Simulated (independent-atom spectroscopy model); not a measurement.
## Microprobe k-ratios of Ag₃O₄

Material: Ag₃O₄, density 7.164 g/cm³ (from a cell in the Crystallography Open Database). Simulated microprobe data: single-scattering Monte Carlo (8000 tracks, Dirac elastic cross sections, Joy-Luo stopping), k-ratios against notional pure-element standards, absorption on the way out, no fluorescence or Coster-Kronig feeding. H to Be give no line. Absorption of lines under 1 keV comes from tables that are poor there, so their k-ratios are uncertain by tens of per cent; lines near an edge of the matrix are ill-defined too.

Beam 15 keV at normal incidence, take-off angle 52.5°.

| line | mass share (%) | k-ratio | k / mass fraction | escaping fraction | mean depth (nm) |
| --- | --- | --- | --- | --- | --- |
| Ag Lα | 83.5 | 0.785 | 0.94 | 0.91 | 220 |
| O Kα | 16.5 | 0.0437 | 0.26 | 0.15 | 260 |

Run: 0.59 s of CPU time on 1 thread of Intel(R) Xeon(R) Processor @ 2.60GHz (shared host), peak memory 0.87 GiB. The time includes the standards where they had not yet been cached.
